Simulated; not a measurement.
P2W, first-principles data

P$_{2}$W:
Space group C2/m (No. 12); a = 8.4173 Å, b = 3.1343 Å, c = 7.4105 Å, α = γ = 90.00°, β = 119.23°

```
atom  site  symmetry       x       y       z
----  ----  --------  ------  ------  ------
P       4i         m  0.1386  0.0000  0.0249
P       4i         m  0.3988  0.0000  0.6005
W       4i         m  0.1577  0.0000  0.7061
```
(The calculation used a cell of 6 atoms; values per cell refer to that cell.)

Space group C2/m (No. 12); conventional cell a = 8.4173 Å, b = 3.1343 Å, c = 7.4105 Å, α = γ = 90.00°, β = 119.23°.

Method: the unnamed program at the LDA level (PAW). The cell and atoms are relaxed at this level. Other levels are named where they apply.

Cell and energy:

| Quantity | Result |
|---|---|
| Volume per atom | 14.22 Å³ |
| Density | 9.57 g/cm³ |
| Formation energy from the elements (no fitted shifts) | -48 kJ/mol of atoms |

Electronic structure:

| Item | Result |
|---|---|
| Electronic character | metallic (no gap) |
| Density of states at the Fermi level | 0.23 states/eV per atom (mean over ±0.08 eV) |

Mechanics:

| Property | Value |
|---|---|
| Bulk modulus (Birch–Murnaghan fit) | 210 GPa |
| Pressure derivative B′ | 4.4 |

Phonons:

| Quantity | Result |
|---|---|
| Highest zone-centre frequency | 492 cm⁻¹ |
| Zone-centre stability | no imaginary mode at Γ |

The first step of the workflow began from a Materials Project structure, measured or hypothetical; the Crystallography Open Database files this formula in space group No. 12, but the cells were not matched. Its standing as an ambient phase is unchecked. Symmetry was held in the LDA relaxation. The run is not spin-polarised. As this level gives no gap, phonon frequencies hold no LO–TO term and depend on the k-mesh and smearing (Fermi–Dirac, 0.1 eV here). The references are the lowest solids computed at this level, not always the standard phases. Scalar-relativistic: spin–orbit coupling is off unless named, which matters more the heavier the elements.

Potentials: the earlier of the program's two PAW sets. The files were generated under PBE; for other functionals the program regenerates the frozen cores, and for LDA and PBEsol the local potential too.
